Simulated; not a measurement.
## Zn₄SO₃ and its competing phases

Computed with DFT PBE, scalar-relativistic, plane waves, PAW. All cells share a 420 eV cutoff and Γ-centred k meshes spaced at most about 0.3 Å⁻¹ (about 0.25 or finer for metals, 2π included). No spin polarisation.

Formation energies are uncorrected and refer to the elements' standard structures at the same level (O₂ as a molecule).

These are static total energies at zero pressure. The reference form of S is held partly by dispersion forces, which this level lacks.

The competitors are the elements and 13 reference phases of this chemical system (from databases or known types, among them S3O4, S8O, SO2, SO3, SO4, Zn3S2O9, Zn5O12, ZnO), relaxed at the same level; other known phases may be missing.

The candidate was reached from: S and O ordered on zinc blende sites.

Space group P-4m2 (No. 115). a = 3.459 Å, b = 3.459 Å, c = 9.351 Å, α = 90.00°, β = 90.00°, γ = 90.00°
```json
{"atom": "Zn", "site": "2g", "symmetry": "2mm.", "x": "0.5000", "y": "0.0000", "z": "0.6117"}
{"atom": "Zn", "site": "2g", "symmetry": "2mm.", "x": "0.0000", "y": "0.5000", "z": "0.8392"}
{"atom": "S", "site": "1b", "symmetry": "-4m2", "x": "0.5000", "y": "0.5000", "z": "0.0000"}
{"atom": "O", "site": "2e", "symmetry": "2mm.", "x": "0.0000", "y": "0.0000", "z": "0.7239"}
{"atom": "O", "site": "1c", "symmetry": "-4m2", "x": "0.5000", "y": "0.5000", "z": "0.5000"}
```

The lowest competing mixture at this composition:

| phase | space group | source | share of atoms | ΔE_f (eV/atom) |
| --- | --- | --- | --- | --- |
| ZnO | P6_3mc (No. 186) | COD | 0.7500 | -1.424 |
| ZnS | F-43m (No. 216) | COD | 0.2500 | -0.822 |

Problem. What are the hull's energy here, the candidate's formation energy and its margin?

Solution. The hull lies at -1.274 eV/atom, the weighted sum of the last column. The candidate has -1.202 eV/atom, which is 72 meV/atom above it. The candidate matches no cell in the subsets of the Crystallography Open Database and the Materials Project at hand. It is metastable at best. Checks: phonons real on a 2×2×1 q mesh, imaginary between its points (to 38i cm⁻¹, which can come from the interpolation).
